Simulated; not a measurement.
KNbO3:
```xyz
5
Lattice="3.9930 0.0000 0.0000 0.0000 3.9930 0.0000 0.0000 0.0000 4.2213" Properties=species:S:1:pos:R:3 pbc="T T T"
Nb     1.9965     1.9965     1.9355
K      0.0000     0.0000     3.9718
O      1.9965     1.9965     3.7695
O      1.9965     0.0000     1.7173
O      0.0000     1.9965     1.7173
```

Relaxed with PBE. Special points in fractions of this cell's reciprocal vectors: Γ (0.000, 0.000, 0.000); X (0.000, 0.500, 0.000); M (0.500, 0.500, 0.000); Z (0.000, 0.000, 0.500); R (0.000, 0.500, 0.500); A (0.500, 0.500, 0.500).

Problem. List the band energies nearest the valence-band maximum at these points for PBE (plane waves, PAW).

Solution. In eV from the valence-band maximum; about four levels below and three above (degenerate sets whole), none deeper than 8.9 eV; points with the same levels are listed once.

| k | below | above |
|---|---|---|
| Γ | -1.44 -1.29 -0.88 -0.88 | 1.59 2.64 2.64 |
| X | -2.02 -1.91 -1.58 -1.47 | 2.71 4.06 4.28 |
| M | -1.80 -1.53 -1.53 -0.02 | 4.30 4.30 5.10 |
| Z | -2.01 -2.01 -1.61 -0.84 -0.84 | 1.67 4.07 4.07 |
| R | -1.51 -1.51 -1.50 -0.42 | 4.10 4.10 4.86 |
| A | -3.80 -3.80 -0.39 -0.39 0.00 | 4.95 4.95 5.12 |

Space group P4mm. This is a known high-temperature phase of the composition, computed here at zero pressure and temperature. The cell was relaxed with PBE under the symmetry of its start; its stability against distortions is not shown here. The run is not spin-polarised. Spin–orbit coupling is left out wherever it is not named.

Potentials: the later of the program's two PAW sets.
